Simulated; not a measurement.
**Two-dimensional YGe₂P₄, first-principles data**

YGe₂P₄:
```
CELL_PARAMETERS angstrom
      3.73160     0.00000     0.00000
     -1.86580     3.23166     0.00000
      0.00000     0.00000    46.00000
ATOMIC_POSITIONS crystal
  P  0.33333 0.66667 0.39189
  Ge 0.66667 0.33333 0.41374
  P  0.66667 0.33333 0.46327
  Y  0.00000 0.00000 0.50000
  P  0.33333 0.66667 0.53673
  Ge 0.33333 0.66667 0.58626
  P  0.66667 0.33333 0.60811
```
The layer is periodic in x and y and isolated along z.

Method: r²SCAN+D4 in a plane-wave PAW code. Lattice and atoms are relaxed at this level; other levels are named.

### Structure

```
Quantity                                    Result
-------------------------------------  -----------
In-plane lattice                       a = 3.732 Å
Distance between the outermost nuclei       9.95 Å
```

### Electronic structure

```
Item                            Result
----------------------------  --------
Electronic character          metallic
Work function                  5.70 eV
Gap with spin–orbit coupling      none
```

### Charges

```
Item                                           Value
-------------  -------------------------------------
Bader charges  P -1.11 to -0.50, Ge +0.74, Y +1.73 e
```

Space group P-3m1 (MA2Z4 (octahedral core, outer Z over the far inner Z)-type). The layer was typed in or built on a layer type; whether it exists free-standing was not checked. The r²SCAN+D4 relaxation kept the symmetry of its start; whether a distortion lowers the energy is not shown. The workflow began spin-polarised and lost its moments. The cell computed holds one metal atom (Y), so no antiferromagnetic order between metal atoms was within reach. Spin–orbit coupling is left out wherever it is not named.

Potentials: the later of the program's two PAW sets.
